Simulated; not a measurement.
A scan (energy against volume; even scaling of the relaxed cell, symmetry kept) gave these values. Calculation: PBEsol (plane waves to 420 eV, PAW, scalar-relativistic).

The bulk modulus B₀ (third-order Birch-Murnaghan fit) comes out as 140 GPa, the pressure derivative B₀′ (fit) is 4.1 and the equilibrium volume of the fit comes out as 13.55 Å³/atom.

Task: Of these crystals, all scanned alike, which one is it?
A. BAs (zinc blende)
B. hypothetical PbTe (zinc blende)
C. hypothetical Ag₂S (anti-fluorite)
D. Ni (fcc, Cu type)

Result: A, BAs (zinc blende). The others have, for the bulk modulus: Ag2S 82.1 GPa, Ni 229 GPa, PbTe 27.3 GPa

Ag2S was placed on the fluorite prototype; in this space group it isn't among the measured cells at hand, so it is a hypothetical phase, unless it forms under other conditions; the measured ambient cells at hand have space group No. 14. All were relaxed with their symmetry unable to fall. At this level the bands of Ag2S touch or barely overlap. PbTe was placed on the zincblende prototype; in this space group it isn't among the measured cells at hand, so it is a hypothetical phase, unless it forms under other conditions; the measured ambient cells at hand have space group No. 225. Relaxed Ni ends ferromagnetic. Spin-orbit coupling is left out. Ferromagnetism is also the known ground state of fcc Ni.

(A scan under strain: stresses follow from slopes of the energy per volume, elastic moduli from its curvatures.)
